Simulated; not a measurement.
PbI$_{2}$:
Space group P3m1 (No. 156); a = b = 4.4673 Å, c = 34.0005 Å, α = β = 90.00°, γ = 120.00°

```json
[
 {"atom": "Pb", "site": "1a", "symmetry": "3m.", "x": "0.0000", "y": "0.0000", "z": "0.8530"},
 {"atom": "Pb", "site": "1b", "symmetry": "3m.", "x": "0.3333", "y": "0.6667", "z": "0.4528"},
 {"atom": "Pb", "site": "1b", "symmetry": "3m.", "x": "0.3333", "y": "0.6667", "z": "0.6525"},
 {"atom": "Pb", "site": "1b", "symmetry": "3m.", "x": "0.3333", "y": "0.6667", "z": "0.2532"},
 {"atom": "Pb", "site": "1b", "symmetry": "3m.", "x": "0.3333", "y": "0.6667", "z": "0.0535"},
 {"atom": "I", "site": "1c", "symmetry": "3m.", "x": "0.6667", "y": "0.3333", "z": "0.1084"},
 {"atom": "I", "site": "1c", "symmetry": "3m.", "x": "0.6667", "y": "0.3333", "z": "0.7073"},
 {"atom": "I", "site": "1a", "symmetry": "3m.", "x": "0.0000", "y": "0.0000", "z": "0.1984"},
 {"atom": "I", "site": "1b", "symmetry": "3m.", "x": "0.3333", "y": "0.6667", "z": "0.7982"},
 {"atom": "I", "site": "1c", "symmetry": "3m.", "x": "0.6667", "y": "0.3333", "z": "0.5076"},
 {"atom": "I", "site": "1a", "symmetry": "3m.", "x": "0.0000", "y": "0.0000", "z": "0.9987"},
 {"atom": "I", "site": "1c", "symmetry": "3m.", "x": "0.6667", "y": "0.3333", "z": "0.3080"},
 {"atom": "I", "site": "1c", "symmetry": "3m.", "x": "0.6667", "y": "0.3333", "z": "0.9078"},
 {"atom": "I", "site": "1a", "symmetry": "3m.", "x": "0.0000", "y": "0.0000", "z": "0.3980"},
 {"atom": "I", "site": "1a", "symmetry": "3m.", "x": "0.0000", "y": "0.0000", "z": "0.5977"}
]
```

Relaxed at zero pressure with LDA (plane waves, PAW).

Problem. The volume is lowered by 6 % and shape and atoms relax at that volume. What pressure results, and how do the axes share the change?

Solution. 1.3 GPa; a -2.1 %, b -2.1 %, c -2.0 %; the energy rises by 9 meV/atom.

Problem. Give the new structure.

Solution. 
Space group P3m1 (No. 156); a = b = 4.3749 Å, c = 33.3242 Å, α = β = 90.00°, γ = 120.00°

```csv
atom,site,symmetry,x,y,z
Pb,1a,3m.,0.0000,0.0000,0.8530
Pb,1b,3m.,0.3333,0.6667,0.4529
Pb,1b,3m.,0.3333,0.6667,0.6526
Pb,1b,3m.,0.3333,0.6667,0.2531
Pb,1b,3m.,0.3333,0.6667,0.0534
I,1c,3m.,0.6667,0.3333,0.1101
I,1c,3m.,0.6667,0.3333,0.7093
I,1a,3m.,0.0000,0.0000,0.1964
I,1b,3m.,0.3333,0.6667,0.7963
I,1c,3m.,0.6667,0.3333,0.5096
I,1a,3m.,0.0000,0.0000,0.9967
I,1c,3m.,0.6667,0.3333,0.3099
I,1c,3m.,0.6667,0.3333,0.9097
I,1a,3m.,0.0000,0.0000,0.3962
I,1a,3m.,0.0000,0.0000,0.5959
```

The phase is kept; no other phase was compared at this pressure.

The first step of the workflow began from a Materials Project structure, measured or hypothetical; the Crystallography Open Database files this formula in space group No. 156, but the cells were not matched. It is not the phase usual at ambient conditions (space group No. 164). The LDA relaxation kept the symmetry of its start; whether a distortion lowers the energy is not shown. A crystal of weakly bound layers computed without a dispersion correction: the cell and the soft elastic constants depend strongly on that. Scalar-relativistic: spin–orbit coupling is off unless named, which matters more the heavier the elements.

Potentials: the later of the program's two PAW sets.
